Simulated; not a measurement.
Yb:
```cif
data_Yb4
_chemical_formula_sum 'Yb4'
_space_group_name_H-M_alt 'Fm-3m'
_space_group_IT_number 225
_space_group_name_Hall '-F 4 2 3'
_cell_length_a 5.22151
_cell_length_b 5.22151
_cell_length_c 5.22151
_cell_angle_alpha 90.000
_cell_angle_beta 90.000
_cell_angle_gamma 90.000
loop_
_atom_site_label
_atom_site_type_symbol
_atom_site_symmetry_multiplicity
_atom_site_Wyckoff_symbol
_atom_site_fract_x
_atom_site_fract_y
_atom_site_fract_z
_atom_site_occupancy
Yb1 Yb 4 a 0.00000 0.00000 0.00000 1
```
(The calculation used a cell of 1 atom; values per cell refer to that cell.)

Relaxed with PBE.

Problem. Which orbitals make up the states near the Fermi level at the PBE level (PAW)?

Solution. Within 0.5 eV of the Fermi level: Yb 4f 91 %, Yb 5d 8 %. Projections are on Löwdin-orthogonalised atomic valence shells; empty p or d shells of many metals are not among them.

Problem. Tabulate the density of states.

Solution. States/eV per cell of 1 atom, in 0.25 eV bins, energy from the Fermi level.

| E (eV) | total | Yb 4f | Yb 5d | Yb 6s |
|---|---|---|---|---|
| -5.30 | 0.00 | 0.00 | 0.00 | 0.00 |
| -5.05 | 0.05 | 0.00 | 0.00 | 0.05 |
| -4.80 | 0.09 | 0.00 | 0.01 | 0.08 |
| -4.55 | 0.12 | 0.00 | 0.01 | 0.10 |
| -4.30 | 0.15 | 0.00 | 0.03 | 0.12 |
| -4.05 | 0.18 | 0.00 | 0.04 | 0.13 |
| -3.80 | 0.21 | 0.00 | 0.06 | 0.14 |
| -3.55 | 0.24 | 0.00 | 0.08 | 0.15 |
| -3.30 | 0.27 | 0.00 | 0.10 | 0.15 |
| -3.05 | 0.30 | 0.00 | 0.12 | 0.16 |
| -2.80 | 0.34 | 0.00 | 0.15 | 0.16 |
| -2.55 | 0.38 | 0.00 | 0.19 | 0.17 |
| -2.30 | 0.44 | 0.00 | 0.24 | 0.17 |
| -2.05 | 0.52 | 0.00 | 0.32 | 0.17 |
| -1.80 | 0.66 | 0.01 | 0.44 | 0.18 |
| -1.55 | 0.68 | 0.01 | 0.48 | 0.16 |
| -1.30 | 0.78 | 0.03 | 0.58 | 0.14 |
| -1.05 | 0.85 | 0.07 | 0.63 | 0.11 |
| -0.80 | 0.90 | 0.22 | 0.58 | 0.08 |
| -0.55 | 11.09 | 10.38 | 0.63 | 0.05 |
| -0.30 | 45.11 | 44.35 | 0.65 | 0.05 |
| -0.05 | 0.77 | 0.28 | 0.46 | 0.02 |
| 0.20 | 2.06 | 0.19 | 1.73 | 0.03 |
| 0.45 | 2.05 | 0.14 | 1.67 | 0.05 |
| 0.70 | 1.31 | 0.07 | 1.11 | 0.05 |
| 0.95 | 1.47 | 0.05 | 1.30 | 0.05 |
| 1.20 | 1.80 | 0.05 | 1.57 | 0.07 |
| 1.45 | 1.85 | 0.04 | 1.50 | 0.13 |
| 1.70 | 1.36 | 0.02 | 1.08 | 0.13 |
| 1.95 | 0.97 | 0.01 | 0.87 | 0.06 |
| 2.20 | 0.83 | 0.01 | 0.77 | 0.04 |
| 2.45 | 0.74 | 0.00 | 0.70 | 0.02 |
| 2.70 | 0.75 | 0.00 | 0.72 | 0.01 |
| 2.95 | 1.31 | 0.00 | 1.27 | 0.02 |
| 3.20 | 1.58 | 0.00 | 1.52 | 0.04 |
| 3.45 | 1.65 | 0.01 | 1.55 | 0.07 |
| 3.70 | 1.79 | 0.01 | 1.63 | 0.08 |
| 3.95 | 1.12 | 0.00 | 0.96 | 0.09 |
| 4.20 | 1.02 | 0.00 | 0.87 | 0.08 |
| 4.45 | 0.93 | 0.00 | 0.80 | 0.06 |
| 4.70 | 0.83 | 0.00 | 0.71 | 0.05 |

Symmetry was held in the PBE relaxation. The workflow began spin-polarised and lost its moments. The 4f shell is in the valence. No Hubbard U is applied. Scalar-relativistic: spin–orbit coupling is off unless named, which matters more the heavier the elements.

Potentials: the earlier of the program's two PAW sets.
